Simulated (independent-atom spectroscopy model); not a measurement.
**Photoelectron survey of Ba₂NiMoO₆**

Material: Ba₂NiMoO₆, density 6.693 g/cm³ (from a cell in the Crystallography Open Database). Simulated survey. Each area is atoms × Dirac-Hartree-Slater cross section × dipole angular factor (unpolarised light) × TPP-2M mean free path, with flat transmission and tabulated elemental binding energies, so there are no chemical shifts. The TPP-2M gap parameter is set to 0, which shortens the paths if the solid is an insulator. Listed are full shells bound by more than 14 eV, with kinetic energy above 150 eV and area above 1 % of the strongest (a doublet is listed only if both partners pass the cuts on binding and kinetic energy, and then whole if its stronger partner passes 1 %); Auger lines and the 2s levels of N, O and F are left out, and shallow levels are bands in real solids.

Conditions: photon energy 1486.7 eV, 54.7° between source and analyser.

| binding energy (eV) | assignment | relative intensity |
| --- | --- | --- |
| 14.8 | Ba 5p3/2 | 2.7 |
| 17.0 | Ba 5p1/2 | 1.4 |
| 30.3 | Ba 5s | 1.4 |
| 35.5 | Mo 4p3/2 | 2.9 |
| 37.6 | Mo 4p1/2 | 1.5 |
| 63.2 | Mo 4s | 1.5 |
| 66.2 | Ni 3p3/2 | 4.8 |
| 68.0 | Ni 3p1/2 | 2.5 |
| 89.9 | Ba 4d5/2 | 22.6 |
| 92.6 | Ba 4d3/2 | 15.7 |
| 110.8 | Ni 3s | 2.9 |
| 178.6 | Ba 4p3/2 | 17.0 |
| 192.0 | Ba 4p1/2 | 8.3 |
| 227.9 | Mo 3d5/2 | 16.8 |
| 231.1 | Mo 3d3/2 | 11.6 |
| 253.5 | Ba 4s | 6.7 |
| 394.0 | Mo 3p3/2 | 16.3 |
| 411.6 | Mo 3p1/2 | 8.2 |
| 506.3 | Mo 3s | 6.0 |
| 532.0 | O 1s | 43.0 |
| 780.5 | Ba 3d5/2 | 100.0 |
| 795.7 | Ba 3d3/2 | 68.1 |
| 852.7 | Ni 2p3/2 | 25.8 |
| 870.0 | Ni 2p1/2 | 13.1 |
| 1008.6 | Ni 2s | 7.8 |
| 1063.0 | Ba 3p3/2 | 33.1 |
| 1137.0 | Ba 3p1/2 | 13.5 |
| 1293.0 | Ba 3s | 6.9 |

Q: How do the shares of the listed intensity compare with the atomic fractions?

A: Ba: 64.4 % of the intensity, 20.0 % of the atoms; Mo: 14.0 % of the intensity, 10.0 % of the atoms; Ni: 12.3 % of the intensity, 10.0 % of the atoms; O: 9.3 % of the intensity, 60.0 % of the atoms. Subshell cross sections and mean free paths differ from peak to peak.
